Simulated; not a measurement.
An input and the part of its output that reports the observables at the nuclei.

The cell is a computed structure from the Materials Project (it need not be an observed phase), taken as it stands.

```yaml
crystal:
  lattice:
    - [4.3323486484, 2.5012826584, 7.51552392]
    - [-4.3323486484, 2.5012826584, 7.51552392]
    - [0.0, -5.0025653168, 7.51552392]
  atoms:
    - { symbol: Na, position: [0.50363452, 0.50363452, 0.50363452] }
    - { symbol: Na, position: [0.00363452, 0.00363452, 0.00363452] }
    - { symbol: Nb, position: [0.35503841, 0.35503841, 0.35503841] }
    - { symbol: Nb, position: [0.85503841, 0.85503841, 0.85503841] }
    - { symbol: Ga, position: [0.64791793, 0.64791793, 0.64791793] }
    - { symbol: Ga, position: [0.14791793, 0.14791793, 0.14791793] }
    - { symbol: P, position: [0.75730615, 0.03278412, 0.45603589] }
    - { symbol: P, position: [0.45603589, 0.75730615, 0.03278412] }
    - { symbol: P, position: [0.03278412, 0.45603589, 0.75730615] }
    - { symbol: P, position: [0.53278412, 0.25730615, 0.95603589] }
    - { symbol: P, position: [0.95603589, 0.53278412, 0.25730615] }
    - { symbol: P, position: [0.25730615, 0.95603589, 0.53278412] }
    - { symbol: O, position: [0.7270345, 0.86685081, 0.48725417] }
    - { symbol: O, position: [0.48725417, 0.7270345, 0.86685081] }
    - { symbol: O, position: [0.86685081, 0.48725417, 0.7270345] }
    - { symbol: O, position: [0.36685081, 0.2270345, 0.98725417] }
    - { symbol: O, position: [0.98725417, 0.36685081, 0.2270345] }
    - { symbol: O, position: [0.2270345, 0.98725417, 0.36685081] }
    - { symbol: O, position: [0.27494586, 0.13341727, 0.50699663] }
    - { symbol: O, position: [0.50699663, 0.27494586, 0.13341727] }
    - { symbol: O, position: [0.13341727, 0.50699663, 0.27494586] }
    - { symbol: O, position: [0.63341727, 0.77494586, 0.00699663] }
    - { symbol: O, position: [0.00699663, 0.63341727, 0.77494586] }
    - { symbol: O, position: [0.77494586, 0.00699663, 0.63341727] }
    - { symbol: O, position: [0.4251976, 0.77983159, 0.56724013] }
    - { symbol: O, position: [0.56724013, 0.4251976, 0.77983159] }
    - { symbol: O, position: [0.77983159, 0.56724013, 0.4251976] }
    - { symbol: O, position: [0.27983159, 0.9251976, 0.06724013] }
    - { symbol: O, position: [0.06724013, 0.27983159, 0.9251976] }
    - { symbol: O, position: [0.9251976, 0.06724013, 0.27983159] }
    - { symbol: O, position: [0.57750046, 0.21500597, 0.436008] }
    - { symbol: O, position: [0.436008, 0.57750046, 0.21500597] }
    - { symbol: O, position: [0.21500597, 0.436008, 0.57750046] }
    - { symbol: O, position: [0.71500597, 0.07750046, 0.936008] }
    - { symbol: O, position: [0.936008, 0.71500597, 0.07750046] }
    - { symbol: O, position: [0.07750046, 0.936008, 0.71500597] }
kpoints:
  mp_grid: { grid: [3, 3, 3] }
scf:
  occupations: { method: fermi_dirac, width: 0.02 }
hamiltonian:
  xc: r2scan
  pseudopotentials: { kind: paw }
output:
  forces: true
  stress: true
  populations: true
  efg:
    quadrupole_moments_barn: { Na: 0.104, Nb: -0.32, Ga: 0.107, O: -0.02558 }
    contact_densities: true
```

```sh
dft run input.yaml --threads 1 --pin off --max-ram 2560MiB --backend cpu --events-out ev --progress --plain --runs-dir out
```

Of the output, the block on the nuclei alone is shown; the set-up, the SCF iterations, energies, forces and stress are cut. One atom of each set with nearly equal values is shown.

```
--- PAW observables at the nuclei: V_zz in 10²¹ V/m², potentials from the cell's mean, atoms counted from 1 ---
  atom   1  Na V_zz =    -0.912642   η = 0.0000   by run symmetry: allowed   C_q = -2.2950 MHz
            electrostatic potential = -978.202543 V   contact ρ = 5891.966617 e/Å³
  atom   3  Nb V_zz =    -0.326126   η = 0.0000   by run symmetry: allowed   C_q = +2.5234 MHz
            electrostatic potential = -6126.132462 V   contact ρ = 540542.700196 e/Å³
  atom   5  Ga V_zz =    +0.226201   η = 0.0000   by run symmetry: allowed   C_q = +0.5852 MHz
            electrostatic potential = -4127.953212 V   contact ρ = 187196.125727 e/Å³
  atom   7  P  V_zz =    -3.421255   η = 0.5049   by run symmetry: allowed
            electrostatic potential = -1487.049393 V   contact ρ = 15981.466257 e/Å³
  atom  13  O  V_zz =   +11.617480   η = 0.1578   by run symmetry: allowed   C_q = -7.1857 MHz
            electrostatic potential = -619.978370 V   contact ρ = 2150.417397 e/Å³
  atom  19  O  V_zz =    +9.731082   η = 0.0344   by run symmetry: allowed   C_q = -6.0189 MHz
            electrostatic potential = -619.064746 V   contact ρ = 2150.803702 e/Å³
  atom  25  O  V_zz =   +10.975446   η = 0.3288   by run symmetry: allowed   C_q = -6.7886 MHz
            electrostatic potential = -619.979925 V   contact ρ = 2150.511557 e/Å³
  atom  31  O  V_zz =    +9.700327   η = 0.2114   by run symmetry: allowed   C_q = -5.9999 MHz
            electrostatic potential = -619.137578 V   contact ρ = 2150.705767 e/Å³
```

At this cell the r2SCAN pressure is -6 GPa, so with r2SCAN the cell would shrink if it were relaxed. The entry's cell may itself be off. The largest force is 0.4 eV/Å, so the atoms aren't at the calculated equilibrium and relaxing them would move these values. Without spin–orbit coupling (the program notes it for Nb) the gradients can shift by some per cent, and by up to a factor of two, as the program warns.

Timing: a run of the calculation behind this (36 atoms in its input) needed 1.9 min on one thread of Intel Xeon Platinum 8375C (Ice Lake), with a peak memory of 2.4 GiB. The host was shared, so the time is rough. The program was a development build.
